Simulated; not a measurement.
Values for one crystal, relaxed and computed with PBE (plane waves, PAW); other levels are named.

| Quantity | Result |
|---|---|
| Volume per atom | 11.84 Å³ |
| Electronic character | metallic (no gap) |
| Density of states at the Fermi level | 1.1 states/eV per atom (mean over ±0.08 eV) |
| Bulk modulus (Birch–Murnaghan fit) | 301 GPa |
| Pressure derivative B′ | 4.6 |
| Formation energy from the elements (no fitted shifts) | -0.99 eV/atom |
| Gap with spin–orbit coupling | none (metallic) |

Task: Which compound is it?
(A) WO, Pm-3m (W on 3c, O on 3d)
(B) Al2O, anti-fluorite
(C) TaNOF, Pmmm (Ta on 1a, N on 1e, O on 1b, F on 1c)
(D) WS2, Pa-3 (W on 4a, S on 8c)

Result: A, WO, Pm-3m (W on 3c, O on 3d)

The start of the workflow was typed in or built on a structure type; neither database checked (COD, Materials Project) lists it. Whether it is the stable phase at ambient conditions was not checked. The cell was relaxed with PBE under the symmetry of its start; whether a distortion lowers the energy is not shown. The workflow began spin-polarised and lost its moments. No Hubbard U is applied. The references are the lowest solids computed at this level, not always the standard phases (solids in place of the gases). Scalar-relativistic: spin–orbit coupling is off unless named, which matters more the heavier the elements.

Potentials: the earlier of the program's two PAW sets.
